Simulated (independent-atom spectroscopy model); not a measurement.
**La₂Bi: photoelectron survey**

Material: La₂Bi, density 7.808 g/cm³ (from a DFT-relaxed cell). Simulated without chemical shifts from Dirac-Slater cross sections, dipole angular factors and TPP-2M paths; analyser transmission is flat. The TPP-2M gap parameter is set to 0, which shortens the paths if the solid is an insulator. At this photon energy non-dipole terms are ignored and TPP-2M is extrapolated. Listed are full shells bound by more than 14 eV, with kinetic energy above 150 eV and area above 1 % of the strongest (a doublet is listed only if both partners pass the cuts on binding and kinetic energy, and then whole if its stronger partner passes 1 %); Auger lines and the 2s levels of N, O and F are left out, and shallow levels are bands in real solids.

Input settings:

```yaml
task: "xps"
elements: ["La", "Bi"]
counts: [2, 1]
density: 7.808   # g/cm^3
photon_energy: 5414.7   # eV
source_analyser_angle: 60   # deg
valence_electrons: 23
tpp_gap_parameter: 0.0   # eV
```

Conditions: photon energy 5414.7 eV, 60° between source and analyser.

| binding energy (eV) | assignment | relative intensity |
| --- | --- | --- |
| 16.8 | La 5p3/2 | 2.5 |
| 19.3 | La 5p1/2 | 1.4 |
| 23.8 | Bi 5d5/2 | 3.9 |
| 26.9 | Bi 5d3/2 | 3.0 |
| 34.3 | La 5s | 1.8 |
| 92.6 | Bi 5p3/2 | 5.7 |
| 102.5 | La 4d5/2 | 7.4 |
| 105.3 | La 4d3/2 | 5.4 |
| 119.0 | Bi 5p1/2 | 3.1 |
| 157.0 | Bi 4f7/2 | 6.3 |
| 159.3 | Bi 5s | 2.8 |
| 162.3 | Bi 4f5/2 | 5.1 |
| 196.0 | La 4p3/2 | 16.0 |
| 205.8 | La 4p1/2 | 8.9 |
| 274.7 | La 4s | 9.4 |
| 440.1 | Bi 4d5/2 | 28.8 |
| 464.0 | Bi 4d3/2 | 21.6 |
| 678.8 | Bi 4p3/2 | 26.9 |
| 805.2 | Bi 4p1/2 | 13.5 |
| 836.0 | La 3d5/2 | 36.9 |
| 853.0 | La 3d3/2 | 26.6 |
| 939.0 | Bi 4s | 10.6 |
| 1128.0 | La 3p3/2 | 65.7 |
| 1209.0 | La 3p1/2 | 35.7 |
| 1362.0 | La 3s | 32.2 |
| 2580.0 | Bi 3d5/2 | 100.0 |
| 2688.0 | Bi 3d3/2 | 72.0 |
| 3177.0 | Bi 3p3/2 | 58.9 |
| 3696.0 | Bi 3p1/2 | 22.2 |
| 3999.0 | Bi 3s | 13.2 |

Task: How do the shares of the listed intensity compare with the atomic fractions?

Result: Bi: 61.4 % of the intensity, 33.3 % of the atoms; La: 38.6 % of the intensity, 66.7 % of the atoms. Subshell cross sections and mean free paths differ from peak to peak.
